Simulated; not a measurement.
LaC₂:
```cif
data_C4La2
_chemical_formula_sum 'La2 C4'
_space_group_name_H-M_alt 'I4/mmm'
_space_group_IT_number 139
_space_group_name_Hall '-I 4 2'
_cell_length_a 3.95101
_cell_length_b 3.95101
_cell_length_c 6.57578
_cell_angle_alpha 90.000
_cell_angle_beta 90.000
_cell_angle_gamma 90.000
loop_
_atom_site_label
_atom_site_type_symbol
_atom_site_symmetry_multiplicity
_atom_site_Wyckoff_symbol
_atom_site_fract_x
_atom_site_fract_y
_atom_site_fract_z
_atom_site_occupancy
La1 La 2 a 0.00000 0.00000 0.00000 1
C1 C 4 e 0.00000 0.00000 0.40156 1
```
(The calculation used a cell of 3 atoms; values per cell refer to that cell.)

Relaxed with PBE.

Task: Which orbitals make up the states near the Fermi level in PBE (plane waves, PAW)?

Result: Within 0.5 eV of the Fermi level: La 5d 51 %, C 2p 31 %, La 4f 15 %. Projections are on Löwdin-orthogonalised atomic valence shells; empty p or d shells of many metals are not among them.

Task: Tabulate the density of states.

Result: States/eV per cell of 3 atoms, in 0.25 eV bins, energy from the Fermi level.

```csv
E (eV),total,La 4f,C 2p,La 5d
-7.85,0.00,0.00,0.00,0.00
-7.60,0.00,0.00,0.00,0.00
-7.35,0.00,0.00,0.00,0.00
-7.10,0.00,0.00,0.00,0.00
-6.85,0.00,0.00,0.00,0.00
-6.60,0.60,0.00,0.20,0.13
-6.35,2.18,0.02,0.74,0.39
-6.10,1.61,0.02,0.56,0.26
-5.85,1.36,0.02,0.48,0.19
-5.60,1.52,0.02,0.53,0.17
-5.35,0.67,0.02,0.24,0.05
-5.10,0.16,0.00,0.09,0.01
-4.85,1.46,0.01,1.03,0.22
-4.60,2.96,0.03,2.18,0.47
-4.35,2.66,0.03,2.03,0.43
-4.10,2.43,0.03,1.88,0.34
-3.85,2.92,0.04,2.29,0.35
-3.60,3.50,0.07,2.76,0.37
-3.35,1.93,0.06,1.43,0.24
-3.10,1.18,0.02,0.74,0.21
-2.85,1.27,0.02,0.79,0.21
-2.60,1.43,0.04,0.91,0.17
-2.35,2.17,0.08,1.42,0.16
-2.10,0.07,0.00,0.02,0.05
-1.85,0.17,0.00,0.06,0.11
-1.60,0.25,0.01,0.09,0.15
-1.35,0.32,0.01,0.12,0.18
-1.10,0.40,0.02,0.15,0.22
-0.85,0.48,0.04,0.18,0.25
-0.60,0.61,0.05,0.21,0.32
-0.35,0.81,0.08,0.27,0.44
-0.10,1.00,0.12,0.32,0.53
0.15,1.16,0.18,0.36,0.59
0.40,1.25,0.25,0.38,0.58
0.65,1.47,0.37,0.43,0.63
0.90,1.75,0.56,0.49,0.64
1.15,1.91,0.78,0.51,0.57
1.40,3.10,1.73,0.74,0.56
1.65,2.83,1.92,0.41,0.45
1.90,4.78,4.20,0.22,0.29
2.15,10.42,10.06,0.09,0.19
2.40,21.99,21.35,0.16,0.38
```

The workflow started from an entry of the Crystallography Open Database (COD). Whether it is the stable phase at ambient conditions was not checked. The PBE relaxation kept the symmetry of its start; whether a distortion lowers the energy is not shown. Spin–orbit coupling is left out wherever it is not named.

Potentials: the later of the program's two PAW sets.
